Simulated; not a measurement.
Be₃Fe:
```xyz
4
Lattice="3.2429 0.0000 0.0000 0.0000 3.2429 0.0000 0.0000 0.0000 3.2429" Properties=species:S:1:pos:R:3 pbc="T T T"
Be     0.0000     1.6215     1.6215
Be     1.6215     0.0000     1.6215
Be     1.6215     1.6215     0.0000
Fe     0.0000     0.0000     0.0000
```
The run started spin-polarised and ended ferromagnetic.

Relaxed with r²SCAN. Special points in fractions of this cell's reciprocal vectors: Γ (0.000, 0.000, 0.000); X (0.000, 0.500, 0.000); M (0.500, 0.500, 0.000); R (0.500, 0.500, 0.500).

Question: List the band energies nearest the Fermi level at these points for plane-wave PAW r²SCAN.

Answer: In eV from the Fermi level; about four levels below and three above (degenerate sets whole), none deeper than 8.9 eV; … stands for higher levels left out; points with the same levels are listed once.

```tsv
k	below	above
Γ ↑	-1.90 -1.90 -1.90 -0.57 -0.57 -0.57	5.91 …
X ↑	-3.22 -3.22 -2.01 -1.83	4.11 4.11 4.47 4.47
M ↑	-2.76 -2.76 -2.14 -1.16 -0.41	5.60 …
R ↑	-2.85 -2.85 -2.85 -2.08 -2.08	3.59 …
Γ ↓	-0.66 -0.66 -0.66 -0.25 -0.25 -0.25	6.69 …
X ↓	-2.17 -2.17 -1.66 -0.16	1.56 4.04 4.04
M ↓	-4.52 -4.52 -1.48 -1.48	1.12 1.60 1.93
R ↓	-3.16 -3.16 -3.16 -3.11 -3.11 -3.11	1.72 1.72 4.28
```

Space group Pm-3m (Cu3Au type). The workflow started from a Materials Project entry (that database holds measured and hypothetical structures alike); the Crystallography Open Database copy checked does not list it. With Be and Fe taken as one species the cell has the higher symmetry Fm-3m, so it may be an ordered model of a mixed-site phase. Whether it is the stable phase at ambient conditions was not checked. The cell was relaxed with r²SCAN under the symmetry of its start; whether a distortion lowers the energy is not shown. The final state is ferromagnetic, chosen from 3 collinear starts compared on coarse meshes (ties went to the first, and starts can fall back to one state), not a proven ground state. Other orbital occupations within this spin state were not tried. For itinerant 3d metals, meta-GGAs of the SCAN family and hybrids are commonly reported to give too large moments.

Potentials: the later of the program's two PAW sets.
